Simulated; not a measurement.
**Convex hull of Na–H–W**

All numbers below come from an electronic-structure code, DFT PBE, scalar-relativistic, plane waves, PAW. All cells share a 420 eV cutoff and Γ-centred k meshes spaced at most about 0.3 Å⁻¹ (about 0.25 or finer for metals, 2π included). No spin polarisation.

Energies over the elements count from the elements' standard structures at the same level (H₂ as a molecule), with no fitted energy shifts.

These are static total energies at zero pressure. Weakly bound directions are ill-defined at this level, which has no dispersion term (NaH2 P-6m2, NaH3 C2/c). Spin–orbit coupling, which can matter for W, is left out. Kohn–Sham gaps at this level usually fall short of measured ones. With hydrogen, zero-point motion can shift formation energies by some tens of meV/atom.

Database cells and invented structures were relaxed alike (other known phases may be missing); the table has the lowest at each composition (cells that fell apart into unbonded atoms are left out). The lowest database cell of Na (-0.001) lies slightly below the reference, and the hull starts from that value.

```
phase  lowest structure                                                                   reached from  V (Å³/atom)  ΔE_f (eV/atom)  above hull (eV/atom)  gap on mesh (eV)
 Na4H   Pm-3m (No. 221)                                                                    random cell         27.2           0.044                 0.123              0.00
 Na2H     P4mm (No. 99)                             a relaxed cell, shaken at random and relaxed again         22.7          -0.007                 0.124              0.00
Na3H2   P-4m2 (No. 115)                          ordered vacancies on the cation sites of antifluorite         29.4           0.045                 0.202              0.00
  NaH   Fm-3m (No. 225)                                                     a cell as deposited in COD         14.1          -0.196                 0.000              3.76
Na2H3  P4/mmm (No. 123)  ordered vacancies on the anion sites of rhenium trioxide, changed on relaxing         17.8           0.405                 0.562              0.00
 NaH2   P-6m2 (No. 187)                                                             MgIn2 type (P-6m2)         18.5           0.169                 0.300              1.51
 NaH3     C2/c (No. 15)  perovskite family, tilts a-a-a-, polar shift along [011], changed on relaxing         15.5          -0.043                 0.055              3.00
 NaH6   Pm-3m (No. 221)                                                              SmB6 type (Pm-3m)          9.4           0.209                 0.265              0.00
 NaH8  I4/mmm (No. 139)                                                            ZrPt8 type (I4/mmm)          7.8           0.568                 0.611              0.00
 Na7W   Fm-3m (No. 225)                                                             Zn7Tc type (Fm-3m)         28.6           0.818                 0.819              0.00
Na2HW   P-3m1 (No. 164)                                                           CoNiAs2 type (P-3m1)         15.2           0.524                 0.623              0.00
```

On the hull of the phases computed: NaH.

NaH3 in this cell would release 55 meV/atom by parting into 50.0 % H₂ gas + 50.0 % NaH (shares of atoms). Na4H in this cell would release 123 meV/atom by parting into 60.0 % Na + 40.0 % NaH (shares of atoms). Na2H in this cell would release 124 meV/atom by parting into 33.3 % Na + 66.7 % NaH (shares of atoms). Some types were kept out of the candidates beforehand, so the set may lack a known form.
